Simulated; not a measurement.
**A Si vacancy and a N vacancy, 1.74 Å apart on the ideal sites in β-Si3N4, 40 atoms, charge 0**

Level of theory: DFT, PBEsol, PAW, plane waves.

Command:

```sh
dft run in.yaml --threads 2 --pin off --max-ram 30400MiB --runs-dir r --events-out ev --progress --plain --backend cuda --devices 0, --max-vram 18GiB
```

The input less its lattice and atoms (starting moments on atoms near the defect: 1 μB in all):

```yaml
crystal:
  symmetry: { detect: false }
kpoints:
  mp_grid: { grid: [1, 1, 1], shift: [0.25, 0.25, 0.25] }
hamiltonian:
  xc: pbesol
magnetization:
  spin_polarized: true
scf:
  occupations: { method: fermi_dirac, width: 0.01 }
relax:
  f_tol: 0.03
  max_steps: 80
  escape_saddle: false
  adjacent_minimum: "off"
output:
  forces: true
  eigenvalues: true
  populations: true
```

Start:

```xyz
40
Lattice="7.6247 0.0000 0.0000 -3.8124 6.6032 0.0000 0.0000 0.0000 8.7313" Properties=species:S:1:pos:R:3 pbc="T T T"
Si   -1.6163    5.0287    0.7082
Si   -1.5781    5.0645    3.6285
Si   -1.5877    5.0707    6.5755
Si    0.2090    2.6367    0.7319
Si    0.1953    2.6786    6.5276
Si    1.4252    5.5154    0.7120
Si    1.3706    5.4901    3.6560
Si    1.3940    5.4784    6.5620
Si    5.4146    1.5319    2.2006
Si    5.4163    1.5507    5.1128
Si    5.4229    1.5599    8.0109
Si    3.6013    3.9176    2.2066
Si    3.6291    3.9001    5.1115
Si    3.5918    3.9042    8.0174
Si    2.4148    1.1760    2.1423
Si    2.4424    1.1540    5.1118
Si    2.4215    1.1543    8.0186
N     0.0158    4.4269    0.7254
N     0.0254    4.4478    3.6301
N    -0.0153    4.3952    6.5812
N     3.8118    2.1643    2.2056
N     3.7943    2.1960    5.1097
N     3.8438    2.1819    7.9550
N     2.4011    0.1965    0.7046
N     2.4257    0.2131    3.6373
N     2.4166    0.1887    6.5609
N     6.2415    1.9725    0.7050
N     6.2353    2.0031    6.5289
N     2.7473    4.4003    0.6959
N     2.7587    4.4443    3.6416
N     2.7397    4.3913    6.5581
N     1.3959    6.4189    2.2208
N     1.3985    6.3973    5.0961
N     1.4214    6.4427    8.0375
N    -2.4551    4.6210    2.1525
N    -2.4356    4.6078    5.0514
N    -2.4551    4.6349    8.0042
N     1.0484    2.1493    2.1968
N     1.0048    2.1860    5.1195
N     1.0196    2.1750    8.0109
```

Steps:

| step | energy less the first (eV) | largest force component (eV/Å) |
| --- | --- | --- |
| start | 0.000 | 2.093 |
| 1 | -0.715 | 1.355 |
| 2 | -1.090 | 0.279 |
| 3 | -1.109 | 0.084 |
| 4 | -1.113 | 0.057 |
| 5 | -1.114 | 0.022 |

A structure on the way, about -1.11 eV from the start:

```xyz
40
Lattice="7.6247 0.0000 0.0000 -3.8124 6.6032 0.0000 0.0000 0.0000 8.7313" Properties=species:S:1:pos:R:3 pbc="T T T"
Si   -1.5949    5.0650    0.7337
Si   -1.6016    5.0638    3.6415
Si   -1.6029    5.0709    6.5440
Si    0.2052    2.6716    0.7639
Si    0.1976    2.6774    6.5102
Si    1.4076    5.4744    0.7341
Si    1.4027    5.4158    3.6389
Si    1.4034    5.4750    6.5484
Si    5.4185    1.5426    2.2808
Si    5.4167    1.5446    4.9969
Si    5.3936    1.5602    8.0036
Si    3.5975    3.9106    2.1845
Si    3.5904    3.9132    5.0974
Si    3.5995    3.9260    8.0046
Si    2.4069    1.1638    2.1839
Si    2.3950    1.1774    5.0764
Si    2.3816    1.1755    7.9995
N     0.0219    4.4157    0.7689
N    -0.0047    4.4292    3.6874
N     0.0113    4.4231    6.5406
N     3.8079    2.1994    2.1925
N     3.8065    2.1980    5.0946
N     3.7831    2.2104    8.0003
N     2.4130    0.1942    0.7175
N     2.3771    0.1932    3.6336
N     2.3994    0.2043    6.5395
N     6.2219    2.0072    0.7648
N     6.2174    2.0028    6.5120
N     2.8052    4.4428    0.7295
N     2.8174    4.4281    3.6389
N     2.8033    4.4497    6.5521
N     1.4594    6.4058    2.1995
N     1.4493    6.4055    5.0777
N     1.4142    6.4196    8.0064
N    -2.4213    4.5803    2.1870
N    -2.4312    4.5868    5.0929
N    -2.4247    4.6021    8.0045
N     1.0203    2.1200    2.1228
N     1.0173    2.1331    5.1575
N     0.9706    2.1876    8.0006
```

End:

```xyz
40
Lattice="7.6247 0.0000 0.0000 -3.8124 6.6032 0.0000 0.0000 0.0000 8.7313" Properties=species:S:1:pos:R:3 pbc="T T T"
Si   -1.5977    5.0662    0.7320
Si   -1.6110    5.0695    3.6419
Si   -1.6090    5.0729    6.5446
Si    0.2027    2.6735    0.7616
Si    0.1943    2.6789    6.5093
Si    1.4063    5.4727    0.7352
Si    1.4054    5.4167    3.6402
Si    1.3992    5.4720    6.5493
Si    5.4255    1.5387    2.2913
Si    5.4216    1.5424    4.9903
Si    5.3956    1.5568    8.0050
Si    3.5967    3.9059    2.1821
Si    3.5863    3.9090    5.0962
Si    3.5945    3.9235    8.0032
Si    2.4175    1.1647    2.1790
Si    2.4038    1.1755    5.0753
Si    2.3820    1.1781    7.9989
N     0.0178    4.4156    0.7696
N    -0.0100    4.4371    3.7077
N     0.0040    4.4231    6.5337
N     3.8161    2.1972    2.1932
N     3.8130    2.1966    5.0889
N     3.7863    2.2081    8.0023
N     2.4110    0.1930    0.7137
N     2.3797    0.1971    3.6292
N     2.4026    0.2038    6.5409
N     6.2232    2.0004    0.7683
N     6.2156    2.0029    6.5107
N     2.8009    4.4385    0.7292
N     2.8139    4.4253    3.6357
N     2.7963    4.4441    6.5520
N     1.4551    6.4016    2.1998
N     1.4480    6.4032    5.0795
N     1.4132    6.4171    8.0076
N    -2.4232    4.5835    2.1872
N    -2.4402    4.5955    5.0938
N    -2.4298    4.6062    8.0054
N     1.0385    2.1291    2.1120
N     1.0322    2.1368    5.1681
N     0.9734    2.1940    7.9993
```

The calculation finished and met its thresholds.

Time: 33 s of wall time on one NVIDIA H100 with 2 processor threads, on a host shared with other runs; peak host memory 1.2 GiB.

Task: How much energy did the relaxation gain, and which atom moved most?

Result: 1.11 eV in 5 steps, from a start with small random displacements; atom 10 (Si) moved 0.12 Å, the median atom 0.05 Å (drift of the whole cell removed).

The moment started at 1 μB and ended at 3.0 μB; no other spin state is shown. The one k point has no symmetry partners, which can distort the end along one axis.
